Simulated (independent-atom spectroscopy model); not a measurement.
## Angle-resolved photoemission from 0.37 nm Sc on MgO

Simulated: angle-resolved photoelectron peak ratio of a uniform film on a substrate, with effective attenuation lengths from TPP-2M inelastic mean free paths (nominal band gaps) corrected for elastic scattering by the single-scattering albedo, Dirac-Hartree-Slater cross sections, magic-angle geometry in the dipole approximation. Angles are from the surface normal. Film Sc (2.84 g/cm³) on MgO (3.58 g/cm³), photon energy 1486.7 eV, peaks Sc 2p3/2 (film) and Mg 1s (substrate).

Attenuation lengths: 2.42 nm for the film peak in the film, 0.578 nm for the substrate peak in the film and 0.545 nm in the substrate.

The ratio is R = R∞·[1 − exp(−d/(L_f cos θ))]/exp(−d/(L_s cos θ)), with L_f and L_s the first two lengths and R∞ = 1.138 the ratio of the bulk signals, which holds the third.

```csv
emission angle (°),film/substrate ratio
0,0.306
10,0.313
20,0.338
30,0.386
40,0.475
45,0.547
50,0.652
55,0.812
```
